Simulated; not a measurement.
KLuO2:
```
KLuO2
1.0
    1.68579     0.97329     6.17929
   -1.68579     0.97329     6.17929
    0.00000    -1.94658     6.17929
K Lu O
1 1 2
Direct
  0.00000   0.00000   0.00000
  0.50000   0.50000   0.50000
  0.22809   0.22809   0.22809
  0.77191   0.77191   0.77191
```

Relaxed with r²SCAN. Special points in fractions of this cell's reciprocal vectors: Γ (0.000, 0.000, 0.000); T (0.500, 0.500, 0.500); H2 (0.817, 0.183, 0.500); H0 (0.500, -0.183, 0.183); L (0.500, 0.000, 0.000); S0 (0.342, -0.342, 0.000); S2 (0.658, 0.000, 0.342); F (0.500, 0.000, 0.500).

Task: List the band energies nearest the valence-band maximum at these points for r²SCAN (plane waves, PAW).

Result: In eV from the valence-band maximum; about four levels below and three above (degenerate sets whole), none deeper than 8.9 eV; points with the same levels are listed once.

```
k                           below                above
--  -----------------------------  -------------------
Γ           -1.59 -0.17 0.00 0.00  4.30 6.38 6.86 6.86
T         -1.59 -0.62 -0.07 -0.07  5.47 5.95 7.07 7.07
H2        -1.48 -1.18 -1.15 -0.82       5.84 7.01 7.65
L         -1.56 -1.51 -0.68 -0.58       5.33 5.90 7.74
S0        -1.49 -1.19 -1.15 -0.82       5.89 7.23 7.32
F   -1.67 -1.66 -1.44 -0.49 -0.40       4.24 7.04 8.18
```

Space group R-3m. The first step of the workflow began from a Materials Project structure, measured or hypothetical; the Crystallography Open Database copy checked does not list it. Its standing as an ambient phase is unchecked. The r²SCAN relaxation kept the symmetry of its start; its stability against distortions is not shown here. Scalar-relativistic: spin–orbit coupling is off unless named, which matters more the heavier the elements.

Potentials: the later of the program's two PAW sets.
